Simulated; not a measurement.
## Energy ranking of TbAgS₂ structures

Theory: DFT PBE, scalar-relativistic, plane waves, PAW, and for the lanthanide a 4f-in-core norm-conserving potential. All cells share a 690 eV cutoff and Γ-centred k meshes spaced at most about 0.3 Å⁻¹ (about 0.25 or finer for metals, 2π included). No spin polarisation.

Formation energies are uncorrected and refer to the elements' standard structures at the same level.

Temperature and zero-point effects are left out. The comparison covers the computed candidates alone. The k mesh leaves some 4 meV/atom of noise in the energy of each metallic cell. Kohn–Sham gaps at this level usually fall short of measured ones. The zero gap of P4/mmm at 21.3 Å³/atom, P4/mmm at 21.1 Å³/atom may come from the functional, which often closes small gaps. The reference form of S is held partly by dispersion forces, which this level lacks.

Invented guesses were relaxed alike, and ends that match in structure were merged. ΔE counts from the first row. Coordination counts S atoms around Ag and Tb (those within 1.25 times the shortest such distance or 1.15 times the sum of covalent radii, 1.27 where that leaves under three; the shortest distance is added where it exceeds 1.18 times the sum of covalent radii). The ends were matched against large subsets of the Crystallography Open Database and the Materials Project, so a missing match doesn't prove that a structure is unreported.

```
#           reached from  type and space group  atoms  Å³/atom            coordination  ΔE (meV/atom)  gap on mesh (eV)  in databases
1  NaLaSe2 type (P4/mmm)      P4/mmm (No. 123)      4     21.3              Tb 6, Ag 6              0              0.00      no match
2    Mg2SeS type (P-4m2)       P-4m2 (No. 115)      4     27.0              Tb 4, Ag 4             39              1.72      no match
3  ZnCu2Ni type (P4/mmm)      P4/mmm (No. 123)      4     19.1              Tb 8, Ag 8            205              0.00      no match
4   SrFeO2 type (P4/mmm)      P4/mmm (No. 123)      4     21.1              Tb 8, Ag 4            211              0.00      no match
5            random cell      P6/mmm (No. 191)      4     26.2  Tb 12 from 3.9 Å, Ag 6           1730              0.00      no match
```

The lowest: Space group P4/mmm (No. 123), tetragonal, a = 3.937 Å, c = 5.489 Å. Around Tb lie 6 S at 2.74–2.78 Å; Ag is surrounded by 6 S at 2.74–2.78 Å; around S on its first site lie 2 Tb at 2.74 Å and 4 Ag at 2.78 Å; around S on its second site lie 2 Ag at 2.74 Å and 4 Tb at 2.78 Å. Its energy over the elements is −1.23 eV/atom. A negative formation energy is needed for stability but isn't enough: competing phases decide. An observed structure of this formula, if there is one, may be missing.

```yaml
crystal:
  lattice:
    - [3.93748, 0.00000, 0.00000]
    - [0.00000, 3.93748, 0.00000]
    - [0.00000, 0.00000, 5.48880]
  atoms:
    - { symbol: Tb, position: [0.00000, 0.00000, 0.00000] }
    - { symbol: Ag, position: [0.50000, 0.50000, 0.50000] }
    - { symbol: S, position: [0.00000, 0.00000, 0.50000] }
    - { symbol: S, position: [0.50000, 0.50000, 0.00000] }
```

The second: Space group P-4m2 (No. 115), tetragonal, a = 4.407 Å, c = 5.561 Å. Tb has 4 S at 2.62 Å; Ag is surrounded by 4 S at 2.59 Å; S has 2 Ag at 2.59 Å and 2 Tb at 2.62 Å. Counting S atoms around Ag and Tb, the first has Tb 6, Ag 6 and the second has Tb 4, Ag 4. Cells relaxed within their symmetry can be saddle points. Some candidate types were left out of the draw beforehand, so a known form may be missing.

The lanthanide is trivalent by construction, without f bands, f moments or other valences. The reference runs of the other elements, and any phases without the lanthanide, used 420 eV, which shifts energies against them by under 10 meV/atom. The lanthanide's reference is the lowest of its hcp, dhcp and fcc cells.
